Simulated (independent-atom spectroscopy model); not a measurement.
Calculated: specular X-ray reflectivity by Parratt recursion with Névot-Croce roughness and Henke factors; no beam divergence or background; θ is the grazing angle of incidence, not 2θ. Photon energy 8047.8 eV (λ = 1.5406 Å).

Question: A film of LiNbO₃ lies on Si (density 2.33 g/cm³, roughness 0.49 nm). What thickness, density and surface roughness give this curve?

(θ (°), log₁₀ R): (0.100, -0.01), (0.150, -0.02), (0.200, -0.04), (0.250, -0.21), (0.300, -0.51), (0.350, -0.99), (0.400, -1.68), (0.450, -2.36), (0.500, -2.27), (0.550, -2.18), (0.600, -2.29), (0.650, -2.56), (0.700, -3.01), (0.750, -3.54), (0.800, -3.50), (0.850, -3.29), (0.900, -3.25), (0.950, -3.38), (1.000, -3.67), (1.050, -4.17), (1.100, -4.66), (1.150, -4.37), (1.200, -4.14), (1.250, -4.11), (1.300, -4.24), (1.350, -4.57), (1.400, -5.17), (1.450, -5.76), (1.500, -5.20), (1.550, -4.93), (1.600, -4.89), (1.650, -5.04), (1.700, -5.39), (1.750, -6.11), (1.800, -7.09), (1.850, -6.00), (1.900, -5.70), (1.950, -5.66), (2.000, -5.81), (2.050, -6.17)

Answer: The curve was made with thickness 12.5 nm, density 3.99 g/cm³ and roughness 0.71 nm. In a fit the fringe spacing fixes the thickness, the fringe contrast, and the critical angle where the film's is the higher one, the density, and the decay at high angle the roughness. Three successive clear minima on this grid, from 1.1° to 1.8°, give λ/(2Δsin θ) ≈ 13 nm without a refraction correction.
